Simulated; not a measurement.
With PBE in a plane-wave PAW code, CoIrN₂ in the trigonal phase (R-3m; Co on 3b, Ir on 3a, N on 6c) relaxes to a = 2.734 Å, c = 18.299 Å. Co has 6 nearest neighbours from 1.93 Å (octahedral); Ir has 2 nearest neighbours from 1.94 Å (linear). Against the elements it lies at 0.39 eV/atom, with no fitted shifts.

Electronic character: metallic (no gap). The magnetic state found is non-magnetic (starting moments vanished).

The start of the workflow was typed in or built on a structure type; neither database checked (COD, Materials Project) lists it. Whether it is the stable phase at ambient conditions was not checked. The cell was relaxed with PBE under the symmetry of its start; whether a distortion lowers the energy is not shown. The workflow began spin-polarised and lost its moments. Its formation energy is positive at this level, so the cell may be metastable or incomplete. The references are the lowest solids computed at this level, not always the standard phases (solids in place of the gases). Scalar-relativistic: spin–orbit coupling is off unless named, which matters more the heavier the elements.

Potentials: the earlier of the program's two PAW sets.
